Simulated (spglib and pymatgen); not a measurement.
```cif
data_Cl8Zr2
_chemical_formula_sum 'Zr2 Cl8'
_space_group_name_H-M_alt 'P2/c'
_space_group_IT_number 13
_space_group_name_Hall '-P 2yc'
_cell_length_a 6.48132
_cell_length_b 7.58511
_cell_length_c 6.26136
_cell_angle_alpha 90.000
_cell_angle_beta 108.530
_cell_angle_gamma 90.000
loop_
_atom_site_label
_atom_site_type_symbol
_atom_site_symmetry_multiplicity
_atom_site_Wyckoff_symbol
_atom_site_fract_x
_atom_site_fract_y
_atom_site_fract_z
_atom_site_occupancy
Zr1 Zr 2 e 0.00000 0.16317 0.25000 1
Cl1 Cl 4 g 0.25088 0.35878 0.47798 1
Cl2 Cl 4 g 0.22323 0.10539 0.99667 1
```

**Question.** Compute the powder pattern for Cu Kα radiation (λ = 1.54184 Å).

**Answer.** Simulated powder pattern, Cu Kα, λ = 1.54184 Å (kinematic, ideal powder, no thermal factors, no anomalous dispersion; the 30 strongest lines at most, above 1 %, up to 2θ = 90°):

```csv
2θ (°),d (Å),I/Imax (%),hkl
11.67,7.585,49,(010)
14.41,6.145,93,(100)
18.58,4.775,32,(110)
18.98,4.675,66,(011)
20.80,4.271,59,(-1 1 1)
26.69,3.340,17,(111)
27.92,3.196,17,(021)
28.95,3.084,17,(-1 0 2)
29.21,3.058,11,(-1 2 1)
30.56,2.926,8.7,(-2 1 1)
33.75,2.656,100,(121)
34.71,2.584,50,(-2 0 2)
36.95,2.433,8.2,(-2 2 1)
38.50,2.338,14,(130)
38.89,2.315,11,(211)
44.25,2.047,12,(221)
46.52,1.952,13,(230)
47.22,1.925,12,(032)
47.61,1.910,9.7,(-2 1 3)
47.98,1.896,11,(040)
48.51,1.877,31,(-3 2 1)
48.98,1.860,17,(202)
49.87,1.829,29,(-1 2 3)
52.13,1.754,7.4,(023)
52.68,1.738,6.0,(132)
58.66,1.574,6.0,(-3 3 2)
60.24,1.536,8.2,(400)
60.56,1.529,10,(-2 4 2)
62.59,1.484,7.6,(004)
70.99,1.328,9.7,(242)+(-1 3 4)
```

The structure is the DFT-relaxed one (GGA, GGA+U or r2SCAN) of Materials Project entry mp-569175. By spglib and pymatgen, symprec 0.01 Å.
